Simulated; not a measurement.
Given:

ZnO:
```
CELL_PARAMETERS angstrom
      0.00000     2.13706     2.13706
      2.13706     0.00000     2.13706
      2.13706     2.13706     0.00000
ATOMIC_POSITIONS crystal
  Zn 0.50000 0.50000 0.50000
  O  0.00000 0.00000 0.00000
```

This is the HSE06-relaxed structure.

Problem. All from HSE06 (plane waves, PAW), unless another level is named. Predict the band gap.

Solution. 2.71 eV (indirect).

Problem. Give the smallest direct gap on the standard path.

Solution. 3.92 eV.

Problem. Next, the valence-band maximum?

Solution. at L.

Problem. And the conduction-band minimum?

Solution. at Γ.

Space group Fm-3m (rock salt). This is a known high-pressure phase of the composition, computed here at zero pressure and temperature. The cell was relaxed with HSE06 under the symmetry of its start; its stability against distortions is not shown here. The volume moved by -21 % from the start of the relaxation. The hybrid was solved on a coarse mesh, the path and, where they were found, the r²SCAN edge points; its band edges are the extreme levels among these.

Potentials: the later of the program's two PAW sets.
